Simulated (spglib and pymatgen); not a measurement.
The cell below is in an arbitrary setting: basis, origin, orientation and order of atoms are not standard.

```
CELL_PARAMETERS angstrom
      7.52220    -2.25927     1.33855
      4.91730     1.80435    -0.87608
      8.27880    -0.04614     6.10643
ATOMIC_POSITIONS crystal
  Ge 0.58253 0.03619 0.09211
  Ge 0.58253 0.03619 0.56517
  P  0.06144 0.55727 0.61796
  P  0.58253 0.55727 0.03933
  P  0.10361 0.51510 0.03933
  P  0.58253 0.51510 0.61796
  P  0.06144 0.03619 0.56041
  P  0.10361 0.03619 0.09687
```

Problem. Determine the space group and list the independent atoms.

Solution. Trigonal, point group -3m, Pearson symbol hR8; the primitive cell holds 8 atoms. Sites, in one of the equivalent choices of origin:

Space group R-3m, hexagonal axes (No. 166); a = 7.0237 Å, b = 7.0237 Å, c = 10.2873 Å, α = 90.00°, β = 90.00°, γ = 120.00°

```tsv
atom	site	symmetry	x	y	z
Ge	6c	3m	0.0000	0.0000	0.2635
P	18h	.m	0.1596	0.3193	0.0510
```

Coordinates from mp-7542 of the Materials Project (computed, not measured). (spglib and pymatgen; tolerance 0.01 Å.)
